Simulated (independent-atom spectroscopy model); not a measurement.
**LaSi₃Ru: photoelectron survey**

Material: LaSi₃Ru, density 5.94 g/cm³ (from a DFT-relaxed cell). Simulated survey. Each area is atoms × Dirac-Hartree-Slater cross section × dipole angular factor (unpolarised light) × TPP-2M mean free path, with flat transmission and tabulated elemental binding energies, so there are no chemical shifts. The TPP-2M gap parameter is set to 0, which shortens the paths if the solid is an insulator. Listed are full shells bound by more than 14 eV, with kinetic energy above 150 eV and area above 1 % of the strongest (a doublet is listed only if both partners pass the cuts on binding and kinetic energy, and then whole if its stronger partner passes 1 %); Auger lines and the 2s levels of N, O and F are left out, and shallow levels are bands in real solids.

Conditions: photon energy 1486.7 eV, 45° between source and analyser.

Peaks as binding energy (eV) (assignment, relative intensity): 16.8 (La 5p3/2, 2.8), 19.3 (La 5p1/2, 1.4), 34.3 (La 5s, 1.4), 43.2 (Ru 4p3/2, 6.4), 46.3 (Ru 4p1/2, 3.3), 75.0 (Ru 4s, 2.9), 99.2 (Si 2p3/2, 10.5), 99.8 (Si 2p1/2, 5.3), 102.5 (La 4d5/2, 23.6), 105.3 (La 4d3/2, 16.3), 149.7 (Si 2s, 15.6), 196.0 (La 4p3/2, 16.0), 205.8 (La 4p1/2, 7.7), 274.7 (La 4s, 6.0), 280.0 (Ru 3d5/2, 41.1), 284.2 (Ru 3d3/2, 28.2), 461.5 (Ru 3p3/2, 32.2), 483.3 (Ru 3p1/2, 16.1), 586.1 (Ru 3s, 10.6), 836.0 (La 3d5/2, 100.0), 853.0 (La 3d3/2, 68.2), 1128.0 (La 3p3/2, 29.0), 1209.0 (La 3p1/2, 11.4).

Task: How do the shares of the listed intensity compare with the atomic fractions?

Result: La: 62.2 % of the intensity, 20.0 % of the atoms; Ru: 30.9 % of the intensity, 20.0 % of the atoms; Si: 6.9 % of the intensity, 60.0 % of the atoms. Subshell cross sections and mean free paths differ from peak to peak.
